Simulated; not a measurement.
AlN:
```xyz
8
Lattice="3.0947 0.0000 0.0000 -1.5474 2.6801 0.0000 0.0000 0.0000 10.0203" Properties=species:S:1:pos:R:3 pbc="T T T"
Al     0.0000     0.0000     0.0149
Al     0.0000     0.0000     5.0250
Al     1.5474     0.8934     7.5186
Al     0.0000     1.7868     2.5085
N      0.0000     0.0000     8.1355
N      0.0000     0.0000     3.1254
N      1.5474     0.8934     5.6304
N      0.0000     1.7868     0.6203
```

Relaxed with HSE06. Special points in fractions of this cell's reciprocal vectors: Γ (0.000, 0.000, 0.000); M (0.500, 0.000, 0.000); K (0.333, 0.333, 0.000); A (0.000, 0.000, 0.500); L (0.500, 0.000, 0.500); H (0.333, 0.333, 0.500).

### Question
List the band energies nearest the valence-band maximum at these points for HSE06 (plane waves, PAW).

### Answer
In eV from the valence-band maximum; about four levels below and three above (degenerate sets whole), none deeper than 8.9 eV; points with the same levels are listed once.

| k | below | above |
|---|---|---|
| Γ | -0.39 -0.39 -0.11 -0.11 0.00 | 5.59 7.85 8.15 |
| M | -1.43 -1.37 -0.83 -0.63 | 5.31 6.00 8.47 |
| K | -2.49 -1.61 -1.61 -0.82 | 7.24 7.24 8.90 8.90 |
| A | -0.20 -0.20 -0.20 -0.20 | 6.57 6.57 8.57 8.57 |
| L | -1.43 -1.43 -0.89 -0.89 | 5.90 5.90 8.11 8.11 |
| H | -1.53 -1.53 -1.40 -1.40 | 6.99 6.99 9.17 9.17 |

Space group P6_3mc. A made-up cell: these elements were put on the sites of a structure type. Its sites differ from those of the usual phase in this space group: another stacking or structure type. Symmetry was held in the HSE06 relaxation; whether a distortion lowers the energy is not shown. The hybrid was solved on a coarse mesh, the path and, where they were found, the r²SCAN edge points; its band edges are the extreme levels among these.

Potentials: the later of the program's two PAW sets.
